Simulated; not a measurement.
CaTiO₃:
```
CaTiO3
1.0
    2.69975     1.55870     4.44273
   -2.69975     1.55870     4.44273
    0.00000    -3.11740     4.44273
Ca Ti O
2 2 6
Direct
  0.27614   0.27614   0.27614
  0.77614   0.77614   0.77614
  0.01619   0.01619   0.01619
  0.51619   0.51619   0.51619
  0.74850   0.18288   0.32659
  0.32659   0.74850   0.18288
  0.18288   0.32659   0.74850
  0.82659   0.68288   0.24850
  0.24850   0.82659   0.68288
  0.68288   0.24850   0.82659
```

Relaxed with PBEsol. Special points in fractions of this cell's reciprocal vectors: Γ (0.000, 0.000, 0.000); T (0.500, 0.500, 0.500); H2 (0.751, 0.249, 0.500); H0 (0.500, -0.249, 0.249); L (0.500, 0.000, 0.000); S0 (0.374, -0.374, 0.000); S2 (0.626, 0.000, 0.374); F (0.500, 0.000, 0.500).

Question: List the band energies nearest the valence-band maximum at these points for the unnamed program at the PBEsol level (PAW).

Answer: In eV from the valence-band maximum; about four levels below and three above (degenerate sets whole), none deeper than 8.9 eV; points with the same levels are listed once.

```json
[
 {"k": "Γ", "below": "-0.41 -0.22 -0.22 -0.16", "above": "2.85 2.85 3.03"},
 {"k": "T", "below": "-0.72 -0.72 -0.72 -0.72 -0.59 -0.59", "above": "3.88 3.88 3.99 3.99 3.99 3.99"},
 {"k": "H2", "below": "-0.82 -0.82 -0.41 -0.41", "above": "3.50 3.50 4.10 4.10"},
 {"k": "L", "below": "-0.53 -0.53 -0.29 -0.29", "above": "3.55 3.55 3.98 3.98"},
 {"k": "S0", "below": "-1.02 -0.87 -0.48 -0.12", "above": "3.13 3.76 4.01"},
 {"k": "F", "below": "-1.21 -0.52 -0.46 0.00", "above": "2.95 3.87 4.07"}
]
```

Space group R3c. The start of the workflow was typed in or built on a structure type; neither database checked (COD, Materials Project) lists it. COD files the formula under space group No. 11, 62, 65, 140, 221. Whether it is the stable phase at ambient conditions was not checked. The cell was relaxed with PBEsol under the symmetry of its start; whether a distortion lowers the energy is not shown. The workflow began spin-polarised and lost its moments.

Potentials: the earlier of the program's two PAW sets. The files were generated under PBE; for other functionals the program regenerates the frozen cores, and for LDA and PBEsol the local potential too.
